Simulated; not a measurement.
Q: InP (wurtzite, P6_3mc) is relaxed with PBE (plane waves, PAW). What lattice parameters of the conventional cell result?

A: a = 4.207 Å, c = 6.902 Å.

Q: Is it a metal or does it have a gap at this level?

A: A gap of 0.50 eV, direct.

The first step of the workflow began from a Materials Project structure, measured or hypothetical; the Crystallography Open Database copy checked does not list it. It is not the phase usual at ambient conditions (space group No. 216). The cell was relaxed with PBE under the symmetry of its start; whether a distortion lowers the energy is not shown. Spin–orbit coupling is left out wherever it is not named.

Potentials: the later of the program's two PAW sets.
